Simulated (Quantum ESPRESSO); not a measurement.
**Quadrupole interaction in Li2AlBH8 (changed cell)**

```
AlLi2BH8
1.0
    4.57021     0.00000     0.00000
   -2.28511     3.95792     0.00000
    0.00000     0.00000     8.28346
Li Al B H
2 1 1 8
Direct
  0.33333   0.66667   0.10763
  0.66667   0.33333   0.66764
  0.33333   0.66667   0.52217
  0.66667   0.33333   0.03241
  0.33333   0.66667   0.32744
  0.66667   0.33333   0.88460
  0.14740   0.29481   0.60180
  0.81352   0.18648   0.08088
  0.70519   0.85260   0.60180
  0.81352   0.62704   0.08088
  0.14740   0.85260   0.60180
  0.37296   0.18648   0.08088
```
The cell was made here from a computed Materials Project entry: one of 2 B replaced by Al, cell and atoms relaxed (PBE without dispersion, pw.x of a modified build of Quantum ESPRESSO, symmetry kept). The parent is LiBH4 in P6₃mc; whether this form has been observed was not checked. The swapped cell is a model, not a known phase. Stability against distortions was not tested.

Computed: field gradients by PBE PAW (JTH datasets; density from pw.x of Quantum ESPRESSO, gradients reconstructed from it by a script), 30 Ha, k-mesh 6×6×3 through Γ.

```
site                  site symmetry  Vzz (10²¹ V/m²)   η_Q       ∣C_Q∣ (MHz)
--------------------  -------------  ---------------  ----  ----------------
Li1 (atom 1)                     3m        under 0.2     –  under 0.19 (⁷Li)
Li2 (atom 2)                     3m        under 0.2     –  under 0.19 (⁷Li)
Al (atom 3)                      3m             0.61  0.00       2.17 (²⁷Al)
B (atom 4)                       3m             0.34  0.00        0.33 (¹¹B)
H1 (atom 5)                      3m             1.28  0.00        0.089 (²H)
H2 (atom 6)                      3m             2.21  0.00         0.15 (²H)
H3 (atoms 7, 9, 11)               m             0.88  0.08        0.061 (²H)
H4 (atoms 8, 10, 12)              m             1.69  0.11         0.12 (²H)
```

Quadrupole moments taken as inputs (sizes, barn, from the tables of PySCF and pymatgen): ⁷Li 0.0401, ²⁷Al 0.1466, ¹¹B 0.0406, ²H 0.00286.

Principal values are ordered |Vxx| ≤ |Vyy| ≤ |Vzz|, η = (Vxx − Vyy)/Vzz, and C_Q = eQVzz/h is given by its size. Cores are frozen. Against all-electron runs on small test molecules, this scheme's |Vzz| missed by −7 % on Al, +19 % on B, −3 to +1 % on H.
